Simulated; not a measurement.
Is this Ru3W structure stable?

It was reached by relaxing an invented guess, and it needn't be the stable form of this composition.

Method: DFT PBE, scalar-relativistic, plane waves, PAW. Cutoff 420 eV, Γ-centred 12×12×12 mesh (4-atom cell), Gaussian smearing of 0.10 eV, no spin polarisation.

```cif
data_structure
_symmetry_space_group_name_H-M 'Pm-3m'
_symmetry_Int_Tables_number 221
_cell_length_a 3.8572
_cell_length_b 3.8572
_cell_length_c 3.8572
_cell_angle_alpha 90.000
_cell_angle_beta 90.000
_cell_angle_gamma 90.000
_cell_volume 57.39
loop_
_atom_site_label
_atom_site_type_symbol
_atom_site_symmetry_multiplicity
_atom_site_Wyckoff_symbol
_atom_site_fract_x
_atom_site_fract_y
_atom_site_fract_z
_atom_site_occupancy
Ru1 Ru 3 d 0.50000 0.00000 0.00000 1
W1 W 1 b 0.50000 0.50000 0.50000 1
```

Energies over the elements count from the elements' standard structures at the same level, with no fitted energy shifts.

Problem. These tests were run: energy against the elements; random kick, then relaxation without symmetry; phonons on a 2×2×2 q mesh; elastic tensor. What do they show?

Solution.

```
                                         test                         result
                  energy against the elements                  −0.02 eV/atom
random kick, then relaxation without symmetry                        returns
                    phonons on a 2×2×2 q mesh  no imaginary mode on the mesh
                               elastic tensor       least eigenvalue 220 GPa
```

It fails none of these tests outright. Other phases of the system weren't compared here, so this isn't yet thermodynamic stability. Undecided within the accuracy: energy against the elements.

For metals, differences of a few meV/atom aren't resolved. Spin–orbit coupling, which can matter for W, is left out. The kick test ran on a coarse mesh. The run for the phonons used a 12×12×12 k mesh and Fermi–Dirac smearing of 0.15 eV. The run for the elastic tensor used a 12×12×12 k mesh and Fermi–Dirac smearing of 0.15 eV.

Wall-clock times, where recorded: PBE single point (2 runs, 4 atoms), 1.4 to 5.3 s each; PBE cell relaxation (4 atoms), 22 s; PBE elastic-constant run (4 atoms), 2.2 min; PBE phonon run, 26 min. They ran on one thread of Arm Neoverse V2. Launch command: `dft run input.yaml --threads 1 --pin off --max-ram 3072MiB --backend cpu --events-out ev --progress --plain --runs-dir out`. Each time covers all that its run computed. The hosts were shared, and the program was a development build.
